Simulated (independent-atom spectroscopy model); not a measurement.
## Electron backscattering and penetration of NiRh₂S₄

Material: NiRh₂S₄, density 5.655 g/cm³ (from a DFT-relaxed cell). Simulated by single-scattering Monte Carlo in a thick homogeneous target (6000 tracks per energy, so values carry statistical noise): Dirac partial-wave elastic cross sections of free atoms and continuous slowing down by the Joy-Luo formula, without straggling or secondary electrons. Tracks are followed down to 3 % of the beam energy or 100 eV, whichever is larger.

Beam tilt 30° from the normal.

```
beam (keV)  backscatter coefficient  mean exit energy / beam energy  depth holding 99 % of tracks (nm)  median deposition depth (nm)  radius holding 90 % of exits (nm)
         3                     0.35                            0.70                                 77                            22                                 42
        25                     0.37                            0.72                               2200                           670                               1400
        30                     0.37                            0.72                               3000                           910                               1800
```

Run: 1.4 s of CPU time on 1 thread of Intel(R) Xeon(R) Processor @ 2.60GHz (shared host), peak memory 0.87 GiB.
